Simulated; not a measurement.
Input and command of a calculation (plane waves; scalar-relativistic PAW potentials unless the input names others):

```yaml
crystal:
  lattice:
    - [-1.8925220467, 1.8925220467, 7.4680226044]
    - [1.8925220467, -1.8925220467, 7.4680226044]
    - [1.8925220467, 1.8925220467, -7.4680226044]
  atoms:
    - { symbol: Cu, position: [0.1291703559, 0.1291703559, 0.0] }
    - { symbol: Cu, position: [0.8708296441, 0.8708296441, 0.0] }
    - { symbol: As, position: [0.5, 0.0, 0.5] }
    - { symbol: As, position: [0.0, 0.5, 0.5] }
    - { symbol: As, position: [0.288648635, 0.288648635, 0.0] }
    - { symbol: As, position: [0.711351365, 0.711351365, 0.0] }
basis:
  ecutwfc: 420
kpoints:
  mp_grid: { grid: [14, 14, 14] }
hamiltonian:
  xc: pbe
scf:
  occupations: { method: gaussian, width: 0.1 }
  max_iter: 50
output:
  forces: true
  eigenvalues: true
  stress: true
total_charge: -4
```

```bash
dft run input.yaml --threads 1 --pin off --max-ram 2560MiB --backend cpu --events-out ev --progress --plain --runs-dir out
```

Abridged log:
```
Pseudopotentials: kind: paw
Pseudopotential: Cu, paw, valence charge 19, recommended cutoff 420 eV (normal)
Pseudopotential: As, paw, valence charge 15, recommended cutoff 420 eV (normal)
Functional definition: PBE
Crystal: 6 atoms, lattice volume = 106.991 Å³
Basis set: ecut = 420 eV, 2069 PW (Γ), FFT grids on a1+a3, a2+a3, a3, exchange–correlation on 54×54×108 points (8 copies of the dense FFT grid, shifted against one another)
Bands: 62, of which v1, the nominal top of the filled ones, is band 51 counted from 1 (50 counted from 0)
Symmetry: 16 space group operations
Space group: I4/mmm (ITA 139), of the structure as read, at distance tolerance 4.7e-5 Å
k-points: 244 of 2744
Initial density: superposition of atomic densities (neutral atoms scaled as one to the charged cell's electrons: chi_scale 0, normalization atom), corrected by the library's trained network
Initial wavefunctions: pseudopotential atomic-orbital guess
Functional: x = pbe(κ = 0.804, μ = 0.21951497), c = pbe(β = 0.06672455)
SCF iter   1: F=—  HF=-32688.609363 eV  |F-HF|=—  |Δ(HF+E_count)|=         —  Δρ=1.08e0  dr2=9.86e2  ethr=1.77e-3  ⟨swp⟩=7.1  Hψ=56780  notcnv=0
SCF iter   2: F=—  HF=-32633.848025 eV  |F-HF|=—  |Δ(HF+E_count)|=    5.48e1  Δρ=4.22e-1  dr2=1.61e2  ethr=1.77e-3  ⟨swp⟩=4.0  Hψ=38503  notcnv=0  defer=728
SCF iter   3: F=—  HF=-32622.623617 eV  |F-HF|=—  |Δ(HF+E_count)|=    1.12e1  Δρ=9.54e-2  dr2=1.18e1  ethr=1.77e-3  ⟨swp⟩=3.1  Hψ=34300  notcnv=0  defer=806
SCF iter   4: F=—  HF=-32621.592956 eV  |F-HF|=—  |Δ(HF+E_count)|=    1.03e0  Δρ=4.71e-2  dr2=3.14e0  ethr=1.77e-3  ⟨swp⟩=2.0  Hψ=22898  notcnv=0  defer=951
SCF iter   5: F=—  HF=-32621.208005 eV  |F-HF|=—  |Δ(HF+E_count)|=   3.85e-1  Δρ=2.32e-2  dr2=8.85e-1  ethr=1.77e-3  ⟨swp⟩=2.0  Hψ=19157  notcnv=0  defer=978
SCF iter   6: F=—  HF=-32621.068572 eV  |F-HF|=—  |Δ(HF+E_count)|=   1.39e-1  Δρ=1.21e-2  dr2=2.02e-1  ethr=8.68e-4  ⟨swp⟩=2.0  Hψ=17752  notcnv=0  defer=974
SCF iter   7: F=—  HF=-32621.045319 eV  |F-HF|=—  |Δ(HF+E_count)|=   2.33e-2  Δρ=6.29e-3  dr2=4.42e-2  ethr=1.99e-4  ⟨swp⟩=2.5  Hψ=22483  notcnv=0  defer=950
SCF iter   8: F=—  HF=-32621.037353 eV  |F-HF|=—  |Δ(HF+E_count)|=   7.97e-3  Δρ=3.64e-3  dr2=1.47e-2  ethr=4.33e-5  ⟨swp⟩=2.0  Hψ=16708  notcnv=0  defer=950
SCF iter   9: F=—  HF=-32621.034884 eV  |F-HF|=—  |Δ(HF+E_count)|=   2.47e-3  Δρ=4.36e-4  dr2=2.64e-4  ethr=1.44e-5  ⟨swp⟩=2.0  Hψ=17816  notcnv=0  defer=950
SCF iter  10: F=—  HF=-32621.034871 eV  |F-HF|=—  |Δ(HF+E_count)|=   1.29e-5  Δρ=2.09e-4  dr2=4.40e-5  ethr=2.59e-7  ⟨swp⟩=2.0  Hψ=19917  notcnv=0  defer=941
SCF iter  11: F=—  HF=-32621.034866 eV  |F-HF|=—  |Δ(HF+E_count)|=   4.35e-6  Δρ=5.64e-5  dr2=4.91e-6  ethr=4.32e-8  ⟨swp⟩=2.4  Hψ=21028  notcnv=0  defer=941
SCF iter  12: F=—  HF=-32621.034865 eV  |F-HF|=—  |Δ(HF+E_count)|=   9.19e-7  Δρ=1.73e-5  dr2=6.99e-7  ethr=4.82e-9  ⟨swp⟩=2.0  Hψ=22223  notcnv=0  defer=941
SCF iter  13: F=-32621.034865 eV  HF=-32621.034865 eV  |F-HF|=5.71e-8  |Δ(HF+E_count)|=   1.43e-7  Δρ=5.18e-6  dr2=7.83e-8  ethr=9.80e-11  ⟨swp⟩=9.5  Hψ=75207  notcnv=0
SCF 1 converged in 13 iterations: F = -32621.034865 eV  dr2 = 7.83e-8
SCF converged after 13 iterations
Free energy (F): -32621.034865 eV
Harris-Foulkes:  -32621.034865 eV  (|F-HF|=5.71e-8)
Internal energy: -32621.019622 eV  (E = F + TS)
E sigma→0 (E₀):  -32621.027244 eV
Entropy (-TS):   -0.015243 eV (-2.540 meV/atom)
Fermi energy:    13.782790 eV
--- Forces (eV/Å), atoms counted from 1 ---
  atom   1  Cu     0.00000000     0.00000000    -0.01242552
  atom   2  Cu     0.00000000     0.00000000     0.01242552
  atom   3  As     0.00000000     0.00000000     0.00000000
  atom   4  As     0.00000000     0.00000000     0.00000000
  atom   5  As     0.00000000     0.00000000     0.09169982
  atom   6  As     0.00000000     0.00000000    -0.09169982
--- Stress (GPa, compression-positive) ---
        7.210860       0.000000       0.000000
        0.000000       7.210860       0.000000
        0.000000       0.000000      -1.268108
  P = ⅓ Tr σ = 4.3845 GPa (43.845 kbar)
```

Question: What is wrong with this input?

Answer: The fault is a net charge on a solid that should be neutral, 4 electrons a cell too many, offset by a uniform background, so that energy and pressure hang on that convention (total_charge: not typed → -4, the first being the value of the sound run). Setting it back cures it. The run converged all the same, with a total energy on another zero, pressure 4.38 GPa (with the neutralising background of the charged cell), largest force 0.092 eV/Å, no gap on the mesh, so convergence alone doesn't show that an input is right. A reference run on usual settings, whose relaxation ended at this geometry, converged, and the end of its own relaxation has pressure -0.05 GPa, largest force 0.002 eV/Å, no gap on the mesh.

It took 64 s on 1 thread of AMD EPYC 9R14 (Zen 4), on a shared host, peak memory 1.2 GiB.